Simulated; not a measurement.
AgI:
```
CELL_PARAMETERS angstrom
      4.56036     0.00000     0.00000
     -2.28018     3.94938     0.00000
      0.00000     0.00000     7.45149
ATOMIC_POSITIONS crystal
  Ag 0.33333 0.66667 0.00240
  Ag 0.66667 0.33333 0.50240
  I  0.33333 0.66667 0.37750
  I  0.66667 0.33333 0.87750
```

Relaxed with PBEsol. Special points in fractions of this cell's reciprocal vectors: Γ (0.000, 0.000, 0.000); M (0.500, 0.000, 0.000); K (0.333, 0.333, 0.000); A (0.000, 0.000, 0.500); L (0.500, 0.000, 0.500); H (0.333, 0.333, 0.500).

### Question
List the band energies nearest the valence-band maximum at these points for plane-wave PAW PBEsol.

### Answer
In eV from the valence-band maximum; about four levels below and three above (degenerate sets whole), none deeper than 8.9 eV; points with the same levels are listed once.

```tsv
k	below	above
Γ	-0.75 -0.75 -0.07 0.00 0.00	1.23 2.51 5.65 5.65
M	-2.30 -1.87 -1.10 -0.76	3.25 3.47 4.68
K	-2.67 -1.61 -1.61 -1.40	4.22 4.49 4.49
A	-0.39 -0.39 -0.39 -0.39	2.55 2.55 5.53 5.53
L	-1.31 -1.31 -1.30 -1.30	3.13 3.13 4.75 4.75
H	-2.04 -2.04 -1.19 -1.19	3.85 3.85 5.57 5.57
```

Space group P6_3mc (wurtzite). The PBEsol relaxation kept the symmetry of its start. No spin polarisation was allowed. Scalar-relativistic: spin–orbit coupling is off unless named, which matters more the heavier the elements.

Potentials: the earlier of the program's two PAW sets. The files were generated under PBE; for other functionals the program regenerates the frozen cores, and for LDA and PBEsol the local potential too.
